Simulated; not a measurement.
**Question.** A sheet of HSi3 (diamond (111) sheet of 3 bilayers, P-3m1 in the vacuum cell, 8 atoms) is relaxed with DFT-PBE with PAW potentials. What in-plane lattice and thickness result?

**Answer.** a = 3.873 Å; 10.05 Å between the outermost nuclei.

Band gap: 1.14 eV (indirect). Valence-band maximum: at Γ. Conduction-band minimum: at M. Ionisation potential (Kohn–Sham): 4.85 eV. Electron affinity (Kohn–Sham): 3.70 eV. Hole effective mass, in the valley at Γ: band 1: 0.89 mₑ; band 2: 0.13 mₑ.

The layer was typed in or built on a layer type; whether it exists free-standing was not checked. Symmetry was held in the PBE relaxation; its stability against distortions is not shown here.

Potentials: the later of the program's two PAW sets.
